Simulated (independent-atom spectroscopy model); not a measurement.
Calculated thin-foil intensities (RBEB ionisation, xraylib yields and rates) for an ideal detector. Only a fixed set of main lines is modelled (Kα, Kβ; from Sc Lℓ, Lη, Lα, Lβ1-4,6,15, Lγ1-3; from Gd Mα and Mβ, which are rough), and Siegbahn partners within 80 eV are merged at their weighted mean. Lines under 0.5 % are left out. Conditions: 120 keV beam, spectrum up to 10 keV.

Question: Every element of the compound shows at least one peak. Which elements are present, and in what ratio?

| energy (keV) | relative intensity |
| --- | --- |
| 0.525 | 100.0 |
| 0.811 | 3.0 |
| 0.831 | 0.70 |
| 0.930 | 48.0 |
| 0.949 | 12.3 |
| 1.023 | 2.4 |
| 1.254 | 18.4 |
| 2.010 | 42.4 |
| 2.136 | 1.9 |
| 8.041 | 41.6 |
| 8.905 | 5.6 |

In this model the signal per atom, relative to the largest, is 0.520 for the peak at 0.525, 1.00 for the peak at 0.930, 0.766 for the peak at 1.254, 0.884 for the peak at 2.010.

Answer: MgCu₂P₂O₈. Assignments: 0.525 O Kα1,2, 0.811 Cu Lℓ, 0.831 Cu Lη, 0.930 Cu Lα1,2, 0.949 Cu Lβ1, 1.023 Cu Lβ3,4, 1.254 Mg Kα1,2, 2.010 P Kα1,2, 2.136 P Kβ1,3, 8.041 Cu Kα1,2, 8.905 Cu Kβ1,3. Intensity over signal per atom gives O 100.0/0.520 ≈ 190, Cu 48.0/1.00 ≈ 48, Mg 18.4/0.766 ≈ 24, P 42.4/0.884 ≈ 48, in the ratio 8 : 2 : 1 : 2.
